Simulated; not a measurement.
RbCl:
```yaml
crystal:
  lattice:
    - [0.00000, 3.30724, 3.30724]
    - [3.30724, 0.00000, 3.30724]
    - [3.30724, 3.30724, 0.00000]
  atoms:
    - { symbol: Rb, position: [0.00000, 0.00000, 0.00000] }
    - { symbol: Cl, position: [0.50000, 0.50000, 0.50000] }
```

r²SCAN in a plane-wave PAW code gives a gap of 5.55 eV without spin–orbit coupling, maximum at Γ, minimum at Γ.

What happens when spin–orbit coupling is switched on?

The gap decreases by 0.04 eV, to 5.51 eV; maximum at Γ, minimum at Γ.

How large is the spin–orbit splitting of the valence top at Γ?

The fourfold level lies 0.13 eV above the split-off pair.

Give the electron effective mass with spin–orbit coupling.

0.43 mₑ (isotropic).

Give the hole effective mass with spin–orbit coupling, band 1 of 2 at the edge.

8.2 along [100], 3.8 along [110], 3.0 along [111] (mₑ).

Give the hole effective mass with spin–orbit coupling, band 2 of 2 at the edge.

1.0 along [100], 1.2 along [110], 1.3 along [111] (mₑ).

Space group Fm-3m (rock salt). The cell was relaxed with r²SCAN under the symmetry of its start; phonons on a q-mesh show no instability.

Potentials: the later of the program's two PAW sets.
